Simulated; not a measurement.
A: GaN (zinc blende), a = b = c = 4.5485 Å, α = β = γ = 90.00°
B: Mg$_{2}$Ge (anti-fluorite), a = b = c = 6.421 Å, α = β = γ = 90.00°
C: hypothetical PbTe (zinc blende), a = b = c = 7.3355 Å, α = β = γ = 90.00°
D: NaCl (rock salt), a = b = c = 5.696 Å, α = β = γ = 90.00°

Scan: energy over volume and axial ratio (atoms clamped). One method and one kind of scan serve all of them; meshes and ranges differ. All were relaxed with their symmetry unable to fall. PbTe was placed on the zincblende prototype; in this space group it isn't among the measured cells at hand, so it is a hypothetical phase, unless it forms under other conditions; the measured ambient cells at hand have space group No. 225. Spin-orbit coupling is left out.

Order them by shear modulus C′ = (C11 − C12)/2 (fitted) (lowest first) at the level PBE (plane waves to 420 eV, PAW, scalar-relativistic).

C (2 GPa), D (18 GPa), B (43 GPa), A (61 GPa)

(A scan under strain: stresses follow from slopes of the energy per volume, elastic moduli from its curvatures.)
